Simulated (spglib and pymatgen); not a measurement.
## Li₃BrO in Pm-3m

Space group Pm-3m (No. 221); a = b = c = 3.9486 Å, α = β = γ = 90.00°

| atom | site | symmetry | x | y | z |
|---|---|---|---|---|---|
| Li | 3d | 4/mm.m | 0.0000 | 0.0000 | 0.5000 |
| Br | 1b | m-3m | 0.5000 | 0.5000 | 0.5000 |
| O | 1a | m-3m | 0.0000 | 0.0000 | 0.0000 |

The cell is strained by +2 % along [110]; perpendicular directions and fractional coordinates are kept.

Question: What space group results, and how do the sites split?

Answer: Orthorhombic, point group mmm (order 8, from 48), Pearson symbol oS10. (No energy is implied.) Sites in one of the equivalent settings:

Space group Cmmm (No. 65); a = 5.5842 Å, b = 5.6959 Å, c = 3.9486 Å, α = β = γ = 90.00°

| atom | site | symmetry | x | y | z |
|---|---|---|---|---|---|
| Li | 4e | ..2/m | 0.2500 | 0.2500 | 0.0000 |
| Li | 2d | mmm | 0.5000 | 0.5000 | 0.5000 |
| Br | 2c | mmm | 0.0000 | 0.5000 | 0.5000 |
| O | 2a | mmm | 0.0000 | 0.0000 | 0.0000 |

Structure: Materials Project mp-28593, relaxed with DFT. Worked out with spglib and pymatgen to 0.01 Å.
